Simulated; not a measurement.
## rocksalt-structured CmBi

The computed numbers are results of PBEsol, scalar-relativistic (collinear spin) in a plane-wave PAW code at 420 eV, Γ-centred 8×8×8 mesh, 0.05 eV Gaussian smearing; PAW files: the program's generated set soft_2.

```cif
data_structure
_symmetry_space_group_name_H-M 'Fm-3m'
_symmetry_Int_Tables_number 225
_cell_length_a 6.3347
_cell_length_b 6.3347
_cell_length_c 6.3347
_cell_angle_alpha 90.000
_cell_angle_beta 90.000
_cell_angle_gamma 90.000
_cell_volume 254.20
loop_
_atom_site_label
_atom_site_type_symbol
_atom_site_symmetry_multiplicity
_atom_site_Wyckoff_symbol
_atom_site_fract_x
_atom_site_fract_y
_atom_site_fract_z
_atom_site_occupancy
Cm1 Cm 4 b 0.50000 0.00000 0.00000 1
Bi1 Bi 4 a 0.00000 0.00000 0.00000 1
```

The compound is reported in the structure type of the start.

Magnetic state: ferromagnetic, site spin moments Cm 6.77; Bi -0.06 μB.

Q: Which orbitals carry the states at the Fermi level, and how many states are there?

A: Within 0.1 eV of it: Cm 6d 57 %, Bi 6p 29 %, Cm 5f 12 % (shares among the projected shells; no valence p shell of Cm is among them). The Fermi level sits on a steep edge: the density of states is 0.2, 0.2 and 0.4 states/eV per cell at −0.1, 0 and +0.1 eV.

Density of states (tetrahedra, averaged over 0.5 eV; states/eV per cell of 2 atoms; energy in eV from the Fermi level; projections on Löwdin-orthogonalised atomic orbitals, summed over sites):

```
    E  total  Cm 5f up  Cm 5f down  Bi 6p  Cm 6d up  Cm 6d down
-4.60    0.1       0.0         0.0    0.0       0.0         0.0
-4.10    0.8       0.1         0.0    0.4       0.1         0.0
-3.60    1.8       0.7         0.0    0.7       0.1         0.1
-3.10   13.8      12.6         0.0    0.7       0.1         0.1
-2.60    1.1       0.3         0.0    0.5       0.1         0.1
-2.10    1.6       0.1         0.0    0.9       0.4         0.1
-1.60    3.9       0.1         0.1    2.1       0.7         0.8
-1.10    2.1       0.1         0.2    1.1       0.4         0.3
-0.60    0.6       0.0         0.1    0.3       0.2         0.0
-0.10    0.3       0.0         0.0    0.1       0.1         0.0
 0.40    7.3       0.0         6.5    0.1       0.2         0.4
 0.90    7.1       0.0         6.3    0.2       0.3         0.2
 1.40    1.2       0.0         0.3    0.1       0.5         0.1
 1.90    1.5       0.0         0.1    0.1       0.7         0.3
 2.40    2.2       0.0         0.1    0.1       1.1         0.5
 2.90    2.7       0.0         0.1    0.1       1.4         0.6
 3.40    2.1       0.0         0.0    0.2       0.5         0.9
 3.90    2.8       0.0         0.0    0.4       0.9         1.2
 4.40    2.3       0.0         0.0    0.4       0.6         0.8
 4.90    2.2       0.0         0.0    0.4       0.4         0.8
```

Formal charges Cm³⁺, Bi³⁻ leave Cm³⁺ with an open 5f⁷ shell. The run still finds no gap: within 0.1 eV of the Fermi level the projected states are 57 % Cm 6d, 29 % Bi 6p, 12 % Cm 5f.

Hund's first rule gives Cm³⁺ with 7 f electrons 7 unpaired spins, a spin moment of 7 μB; the run has 6.77 μB on Cm (atomic spheres) and 7.20 f electrons on orthogonalised orbitals. The moment is close to the ion's, so in this run the shell is localised and nearly fully polarised.

Without a U the 5f levels of Cm lie too near the Fermi level, so their share of the states there, and what hangs on it, is overstated. These numbers lack spin–orbit coupling. The run wasn't fully tested for a lower electronic state. Site moments are of spin, integrated over atomic spheres. Only parallel moments were tried, so the real magnetic order may be another.

The run behind this (2 atoms in its input, 2 SCF iterations) needed 6.3 s of wall time on 4 threads (processor not recorded). Launch command: `dft run input.yaml --threads 4 --pin off --max-ram 4096MiB --backend cpu --events-out ev --progress --plain --runs-dir out`. The program was a development build.
